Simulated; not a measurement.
Input:

Input:
```yaml
crystal:
  lattice:
    - [2.7401079638, 0.0, 0.0]
    - [-1.3700539819, 2.3730031058, 0.0]
    - [0.0, 0.0, 6.5481771625]
  atoms:
    - { symbol: Co, position: [0.0, 0.0, 0.9956914291], spin: 1.72 }
    - { symbol: Pt, position: [0.3333333333, 0.6666666667, 0.3272721742], spin: 0.03 }
    - { symbol: W, position: [0.6666666667, 0.3333333333, 0.6770363967], spin: -0.15 }
kpoints:
  mp_grid: { grid: [17, 17, 6] }
  band_path:
    path:
      - [[0.0, 0.0, 0.0], [0.5, 0.0, 0.0], [0.3333333333, 0.3333333333, 0.0], [0.0, 0.0, 0.0], [0.0, 0.0, 0.5], [0.5, 0.0, 0.5], [0.3333333333, 0.3333333333, 0.5], [0.0, 0.0, 0.5]]  # Γ-M-K-Γ-A-L-H-A
      - [[0.5, 0.0, 0.5], [0.5, 0.0, 0.0]]  # L-M
      - [[0.3333333333, 0.3333333333, 0.5], [0.3333333333, 0.3333333333, 0.0]]  # H-K
    npoints: 12
hamiltonian:
  xc: r2scan
  pseudopotentials: { paw: { folder: ./paw }, kind: paw }
magnetization: { spin_polarized: true }
scf:
  n_extra_bands: 9
  convergence: { dr2_threshold: 0.0000000001 }
  occupations: { method: gaussian, width: 0.1 }
checkpoint: { write: metal.run }
output:
  forces: true
  stress: true
  eigenvalues: true
  cutoff_correction: 700 eV
  dos:
    e_range: [-15.0, 12.0]
    de: 0.05
    nscf_kmesh: { grid: [26, 26, 10] }
    projected: { site_lists: { cell: [Co, Pt, W] } }
```

Output (shortened):

```
Pseudopotential: Co, paw, valence charge 17
Pseudopotential: Pt, paw, valence charge 18
Pseudopotential: W, paw, valence charge 14
Functional definition: r2SCAN
Crystal: 3 atoms, lattice volume = 42.578 Å³
Basis set: ecut = 500 eV, 1043 PW (Γ), exchange–correlation on 80×80×192 points (64 copies of the dense FFT grid, shifted against one another)
Bands: 34, of which v1, the nominal top of the filled ones, is band 25 counted from 1 (24 counted from 0)
Symmetry: 6 space group operations
Space group: P3m1 (ITA 156), of the structure as read, at distance tolerance 3.5e-5 Å
k-points: 180 of 1734 (time reversal used)
Starting moments: Σ|m| = 1.9 μB on 3 of 3 sites
SCF iter   1: F=—  HF=-28067.169169 eV  |F-HF|=—  |Δ(HF+E_count)|=         —  Δρ=4.51e-2 (↑4.03e-2 ↓4.51e-2)  dr2=6.79e0  dr2_τ=5.70e-2  dr2_m=1.14e-1  M=1.530 μB ∫|m|=1.952 μB  β_m=1.00  ethr=3.10e-3  ⟨swp⟩=5.4  Hψ=43814  notcnv=0  defer=172
Mixer restart at iter 1: flushing history
preconditioner: auto → Kerker (q_TF=auto, 2.793 Å⁻¹)
spin=Collinear: Kerker preconditioning applied to the charge; magnetization (m = ρ↑ − ρ↓) channel mixes plain (no charge-response kernel on spin).
SCF iter   2: F=—  HF=-28067.158005 eV  |F-HF|=—  |Δ(HF+E_count)|=   1.12e-2  Δρ=3.20e-2 (↑3.11e-2 ↓3.20e-2)  dr2=4.74e0  dr2_τ=8.90e-3  dr2_m=2.53e-3  M=1.437 μB ∫|m|=1.986 μB  β_m=1.00  ethr=3.10e-3  ⟨swp⟩=2.0  Hψ=17100  notcnv=0  defer=1259  κ⁻¹=1.0e0(r=1)
SCF iter   3: F=—  HF=-28067.633028 eV  |F-HF|=—  |Δ(HF+E_count)|=   4.75e-1  Δρ=2.05e-2 (↑1.83e-2 ↓2.05e-2)  dr2=2.24e0  dr2_τ=3.70e-3  dr2_m=1.49e-3  M=1.363 μB ∫|m|=2.007 μB  β_m=1.00  ethr=3.10e-3  ⟨swp⟩=2.6  Hψ=18551  notcnv=0  defer=1262  κ⁻¹=2.5e-1(r=2)…
SCF iter   4: F=—  HF=-28067.489465 eV  |F-HF|=—  |Δ(HF+E_count)|=   1.44e-1  Δρ=1.13e-2 (↑1.13e-2 ↓1.11e-2)  dr2=3.97e-1  dr2_τ=2.12e-3  dr2_m=4.43e-4  M=1.303 μB ∫|m|=1.985 μB  β_m=1.00  ethr=3.10e-3  ⟨swp⟩=2.9  Hψ=22502  notcnv=0  defer=1232  κ⁻¹=6.1e-3(r=3)
SCF iter   5: F=—  HF=-28067.602995 eV  |F-HF|=—  |Δ(HF+E_count)|=   1.14e-1  Δρ=6.31e-3 (↑4.03e-3 ↓6.31e-3)  dr2=5.13e-2  dr2_τ=4.22e-4  dr2_m=1.85e-3  M=1.346 μB ∫|m|=1.938 μB  β_m=1.00  ethr=8.10e-4  ⟨swp⟩=2.2  Hψ=22369  notcnv=0  defer=1248  κ⁻¹=1.8e-3(r=4)
SCF iter   6: F=—  HF=-28067.615905 eV  |F-HF|=—  |Δ(HF+E_count)|=         —  Δρ=8.88e-3 (↑2.15e-3 ↓8.88e-3)  dr2=2.79e-2  dr2_τ=1.89e-4  dr2_m=6.82e-3  M=1.386 μB ∫|m|=2.000 μB  β_m=1.00  ethr=1.05e-4  ⟨swp⟩=2.2  Hψ=20814  notcnv=0  defer=1251
Mixer restart at iter 6: flushing history
SCF iter   7: F=—  HF=-28067.617701 eV  |F-HF|=—  |Δ(HF+E_count)|=   1.80e-3  Δρ=5.64e-3 (↑2.48e-3 ↓5.64e-3)  dr2=2.13e-2  dr2_τ=1.27e-4  dr2_m=1.23e-3  M=1.409 μB ∫|m|=2.024 μB  β_m=1.00  ethr=5.68e-5  ⟨swp⟩=1.5  Hψ=12590  notcnv=0  defer=1252  κ⁻¹=1.0e0(r=1)…
SCF iter   8: F=—  HF=-28067.622230 eV  |F-HF|=—  |Δ(HF+E_count)|=   4.53e-3  Δρ=3.01e-3 (↑1.87e-3 ↓3.01e-3)  dr2=1.31e-2  dr2_τ=3.53e-5  dr2_m=1.76e-4  M=1.445 μB ∫|m|=2.058 μB  β_m=1.00  ethr=4.34e-5  ⟨swp⟩=2.0  Hψ=14432  notcnv=0  defer=1253  κ⁻¹=9.1e-2(r=2)
SCF iter  35: F=-28067.634423 eV  HF=-28067.634423 eV  |F-HF|=0.00e0  |Δ(HF+E_count)|=  1.09e-10  Δρ=1.75e-7 (↑1.02e-7 ↓1.75e-7)  dr2=1.26e-11  dr2_τ=6.35e-13  dr2_m=4.65e-12  M=1.499 μB ∫|m|=2.090 μB  ethr=1.00e-12  ⟨swp⟩=8.7  Hψ=58728  notcnv=0
SCF 1 converged in 35 iterations: F = -28067.634423 eV  dr2 = 1.26e-11
Stability not checked (another_mixer)
NSCF: frozen V_eff on 111 k-points
NSCF: frozen V_eff on 644 k-points
SCF converged after 35 iterations
Magnetization: 1.4986 μB (25.2493 up, 23.7507 down)
Absolute magnetization: 2.0948 μB (∫|ρ↑−ρ↓|, with the PAW one-centre terms)
Spin contamination: 0.2829 ħ² per cell (⟨S²⟩ above its minimum at these occupations)
Per-site moments (μB) at R_I (Å): [(1.732642013857692, 1.080141328002408), (0.023924564449570678, 1.10816378635849), (-0.0919838956573466, 1.080141328002408)]
Free energy (F): -28067.634423 eV
Harris-Foulkes:  -28067.634423 eV  (|F-HF|=0.00e0)
Internal energy: -28067.620800 eV  (E = F + TS)
E sigma→0 (E₀):  -28067.627612 eV
Entropy (-TS):   -0.013623 eV (-4.541 meV/atom)
Estimated correction to a cutoff of 700 eV: -0.006271 eV
Fermi energy:    21.283239 eV
--- Per-component energies (eV) ---
  E_band       = -522.797919
  E_kinetic    = 1311.767041
  E_local      = -4995.477328  (includes V_loc(G=0)·N_el)
  E_nonlocal   = 618.800229
  E_hartree    = 2133.543186
  E_xc         = -557.107112
  E_vxc        = -681.567747  (∫ρ·V_xc dr)
  E_paw        = -19703.419815  (= ΣΔE_a)
  E_vpaw       = -1086.143597  (= ΣTr[D̂ρ^β])
  E_aug_tail   = 0.000767  (compensation charges beyond the density's cutoff)
  E_vtau       = 42.736278  (kinetic-family band-sum trace: ∫τ·v_τ [+ j·A + Jᵃ·Aᵃ] dr)
  E_ewald      = -6874.612792
  E_core_change = -1.114976  (= ΣΔE_core)
  E_smearing   = -0.013623  (= −TS)
  E_closure    =  0.000000  (closes the sum)
  Σ components = -28067.634423   (vs F -28067.634423, Δ=0.00e0)
  [band-id]    e_kinetic+e_local+e_nonlocal+2·e_hartree+e_vxc+e_vpaw+e_augmentation_tail+e_vtau = -522.797985   (vs E_band -522.797919, Δ=-6.55e-5)
--- Forces (eV/Å), atoms counted from 1 ---
  atom   1  Co     0.00000000     0.00000000     0.00007125
  atom   2  Pt     0.00000000     0.00000000    -0.00007044
  atom   3  W      0.00000000     0.00000000    -0.00000076
  max |Σ_I F_I| component: 5.53e-8 eV/Å
--- Stress (GPa, compression-positive) ---
       -0.000132       0.000000       0.000000
        0.000000      -0.000132       0.000000
        0.000000       0.000000      -0.000470
  P = ⅓ Tr σ = -0.0002 GPa (-0.002 kbar)
--- Band table (eV; the first three rows and the last of 360) ---
  k-point 0 ↑: bands = ["-79.7809", "-78.7480", "-54.5476", "-40.6338", "-40.6338", "-40.4405", "-33.4031", "-33.0755", "-33.0755", "-18.2652", "-17.4018", "-17.4018", "11.0688", "13.5210", "15.2896", "17.1993", "17.1993", "17.7381", "18.0561", "18.0561", …
  k-point 1 ↑: bands = ["-79.7809", "-78.7480", "-54.5476", "-40.6338", "-40.6338", "-40.4405", "-33.4031", "-33.0755", "-33.0755", "-18.2653", "-17.4018", "-17.4018", "11.1785", "13.4112", "15.1145", "17.1986", "17.1986", "17.5209", "18.0593", "18.0593", …
  k-point 2 ↑: bands = ["-79.7809", "-78.7480", "-54.5476", "-40.6338", "-40.6338", "-40.4405", "-33.4030", "-33.0755", "-33.0755", "-18.2655", "-17.4018", "-17.4018", "11.4601", "13.0968", "14.8259", "17.1965", "17.1965", "17.3904", "18.0695", "18.0695", …
  k-point 179 ↓: bands = ["-79.7247", "-75.9968", "-54.4576", "-37.9624", "-37.8992", "-37.8869", "-33.3933", "-33.3387", "-33.2828", "-18.4908", "-18.3232", "-18.1530", "15.6807", "15.9732", "16.2868", "16.4875", "16.8824", "18.1076", "18.3414", "18.7125", …
```

Cost: roughly 7 core-minutes on shared cores.

The start of the workflow was typed in or built on a structure type; neither database checked (COD, Materials Project) lists it. Its standing as an ambient phase is unchecked. The r²SCAN relaxation kept the symmetry of its start; whether a distortion lowers the energy is not shown. The final state is ferromagnetic, the only order run, not a proven ground state. Other orbital occupations within this spin state were not tried. For itinerant 3d metals, meta-GGAs of the SCAN family and hybrids are commonly reported to give too large moments. Scalar-relativistic: spin–orbit coupling is off unless named, which matters more the heavier the elements.

Potentials: the earlier of the program's two PAW sets. The files were generated under PBE; for other functionals the program regenerates the frozen cores, and for LDA and PBEsol the local potential too.

The program is a plane-wave DFT code.
